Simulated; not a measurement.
# Is this Al3O2 stable against decomposition?

Level of theory: DFT PBE, scalar-relativistic, plane waves, PAW. All cells share a 420 eV cutoff and Γ-centred k meshes spaced at most about 0.3 Å⁻¹ (about 0.25 or finer for metals, 2π included). No spin polarisation.

Formation energies are uncorrected and refer to the elements' standard structures at the same level (O₂ as a molecule).

These are static total energies at zero pressure. Weakly bound directions are ill-defined at this level, which has no dispersion term (Al3O2 R32). In Al3O2 R32 an odd number of electrons in the primitive cell allows no gap without spin; a larger cell or a magnetic state could open one.

The competitors are the elements and 4 reference phases of this chemical system (from databases or known types: Al11O18, Al2O, Al2O3, AlO2), relaxed at the same level; some compounds that the Crystallography Open Database lists (AlO) aren't among them, so the margin is a lower bound.

The candidate was reached from: Ni3S2 type (R32).

```cif
data_structure
_symmetry_space_group_name_H-M 'R32:H'
_symmetry_Int_Tables_number 155
_cell_length_a 5.3017
_cell_length_b 5.3017
_cell_length_c 9.5344
_cell_angle_alpha 90.000
_cell_angle_beta 90.000
_cell_angle_gamma 120.000
_cell_volume 232.09
loop_
_atom_site_label
_atom_site_type_symbol
_atom_site_symmetry_multiplicity
_atom_site_Wyckoff_symbol
_atom_site_fract_x
_atom_site_fract_y
_atom_site_fract_z
_atom_site_occupancy
Al1 Al 9 e 0.02388 0.66667 0.16667 1
O1 O 6 c 0.33333 0.66667 0.81823 1
```

Problem. Is it stable, and against what?

Solution. Not stable. Its formation energy is -1.239 eV/atom. The lowest competing mixture at this composition is this:

```csv
phase,space group,source,share of atoms,ΔE_f (eV/atom)
Al,-,element,0.3333,0.000
Al2O3,R-3c (No. 167),Materials Project,0.6667,-2.978
```

The mixture lies at -1.985 eV/atom, and the candidate lies at least 0.75 eV/atom above it. The candidate matches no cell in the subsets of the Crystallography Open Database and the Materials Project at hand. The margin is far too high for a likely synthesis.
